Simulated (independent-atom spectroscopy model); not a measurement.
Simulated ion backscattering from a thin film (Rutherford cross sections with L'Ecuyer screening, mean atomic weights, no energy loss or resonances); ideal resolution, and atoms about as light as the ion give no peak. Conditions: 2 MeV ⁴He ions, scattering angle 120°.

Task: Which composition gives this spectrum?

```tsv
energy (keV)	relative intensity
1179	6.0
1300	2.4
1704	55.1
1848	100.0
```

In this model the signal per atom, relative to the largest, is 0.0298 for the peak at 1179, 0.0488 for the peak at 1300, 0.276 for the peak at 1704, 1.00 for the peak at 1848.

A. Na₂Eu₄SiAs₄
B. Na₂Eu₂SiAs₂
C. Na₂Eu₂SiAs₃
D. Na₄Eu₂SiAs₄

Result: D. Assignments: 1179 Na, 1300 Si, 1704 As, 1848 Eu. Intensity over signal per atom gives Na 6.0/0.0298 ≈ 200, Si 2.4/0.0488 ≈ 50, As 55.1/0.276 ≈ 200, Eu 100.0/1.00 ≈ 100, in the ratio 4 : 1 : 4 : 2.
